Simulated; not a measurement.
Y$_{2}$N:
```
Y2N
1.0
    3.46383     0.00000     0.00000
   -1.73191     2.99976     0.00000
    0.00000     0.00000     5.92871
N Y
1 2
Direct
  0.00000   0.00000   0.00000
  0.33333   0.66667   0.22155
  0.66667   0.33333   0.77845
```

Relaxed with PBEsol. Special points in fractions of this cell's reciprocal vectors: Γ (0.000, 0.000, 0.000); M (0.500, 0.000, 0.000); K (0.333, 0.333, 0.000); A (0.000, 0.000, 0.500); L (0.500, 0.000, 0.500); H (0.333, 0.333, 0.500).

**Question.** List the band energies nearest the Fermi level at these points for PBEsol in a plane-wave PAW code.

**Answer.** In eV from the Fermi level; about four levels below and three above (degenerate sets whole), none deeper than 8.9 eV; points with the same levels are listed once.

```tsv
k	below	above
Γ	-4.75 -3.26 -3.26 -2.64	1.70 2.19 2.19
M	-3.26 -3.20 -1.09 -0.05	0.49 3.31 4.09
K	-3.72 -3.72 -3.13 -0.28	0.03 0.03 3.23 3.23
A	-5.05 -3.29 -3.29 -1.35	0.04 1.88 1.88
L	-4.48 -3.31 -3.14 -0.57	0.11 0.18 2.26
H	-3.86 -3.86 -3.17	0.48 0.55 0.55
```

Space group P-3m1 (anti-CdI2 type). A made-up cell: these elements were put on the sites of a structure type; neither database checked (COD, Materials Project) lists it. Whether it is the stable phase at ambient conditions was not checked. Symmetry was held in the PBEsol relaxation; of distortions, only those at the zone centre were tested. No spin polarisation was allowed. With an odd number of electrons in the cell and no spin polarisation, the count alone makes it a metal. Spin–orbit coupling is left out wherever it is not named.

Potentials: the earlier of the program's two PAW sets. The files were generated under PBE; for other functionals the program regenerates the frozen cores, and for LDA and PBEsol the local potential too.
